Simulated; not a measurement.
An input:

Input:
```yaml
crystal:
  lattice:
    - [0.0, 3.3329031289, 3.3329031289]
    - [3.3329031289, 0.0, 3.3329031289]
    - [3.3329031289, 3.3329031289, 0.0]
  atoms:
    - { symbol: K, position: [0.0, 0.0, 0.0] }
    - { symbol: Br, position: [0.5, 0.5, 0.5] }
kpoints:
  mp_grid: { grid: [5, 5, 5] }
  band_path:
    path:
      - [[0.0, 0.0, 0.0], [0.5, 0.0, 0.5], [0.625, 0.25, 0.625]]  # Γ-X-U
      - [[0.375, 0.375, 0.75], [0.0, 0.0, 0.0], [0.5, 0.5, 0.5], [0.5, 0.25, 0.75], [0.5, 0.0, 0.5]]  # K-Γ-L-W-X
    npoints: 5
hamiltonian:
  xc: hse06
  pseudopotentials: { kind: paw }
scf:
  n_extra_bands: 8
  occupations: { method: fixed }
checkpoint: { write: static.run }
output:
  forces: true
  stress: true
  eigenvalues: true
  dos:
    e_range: [-15.0, 12.0]
    de: 0.05
    projected: { site_lists: { cell: [Br, K] } }
```

Problem. How many symmetry operations and irreducible k-points will the run report?

Solution. 48 operations, 10 of 125 k-points.

Problem. With a cutoff of 420 eV, how many plane waves at Γ?

Solution. 1459.

It took very roughly 3.0 core-minutes on shared server cores.

Space group Fm-3m (rock salt). The cell was relaxed with HSE06 under the symmetry of its start.

Potentials: the later of the program's two PAW sets.

The program is a plane-wave DFT code.
